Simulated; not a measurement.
HfO$_{2}$:
```xyz
3
Lattice="0.0000 2.5223 2.5223 2.5223 0.0000 2.5223 2.5223 2.5223 0.0000" Properties=species:S:1:pos:R:3 pbc="T T T"
Hf     0.0000     0.0000     0.0000
O      3.7834     3.7834     3.7834
O      1.2611     1.2611     1.2611
```

Tensor components refer to the Cartesian frame of this cell.

Question: Give the high-frequency dielectric tensor and the Born effective charge tensors of the independent atoms from DFPT, DFT-PBEsol with PAW potentials.

Answer: 
ε∞:
```
5.38  0.00  0.00
0.00  5.38  0.00
0.00  0.00  5.38
```
Z* of atom 1 (Hf), rows: field, columns: displacement, in e:
```
5.56  0.00  0.00
0.00  5.56  0.00
0.00  0.00  5.56
```
Z* of atom 2 (O), rows: field, columns: displacement, in e:
```
-2.78   0.00   0.00
 0.00  -2.78   0.00
 0.00   0.00  -2.78
```

Space group Fm-3m (fluorite). This is a known high-temperature phase of the composition, computed here at zero pressure and temperature. The cell was relaxed with PBEsol under the symmetry of its start; whether a distortion lowers the energy is not shown. The run is not spin-polarised. Scalar-relativistic: spin–orbit coupling is off unless named, which matters more the heavier the elements.

Potentials: the earlier of the program's two PAW sets. The files were generated under PBE; for other functionals the program regenerates the frozen cores, and for LDA and PBEsol the local potential too.
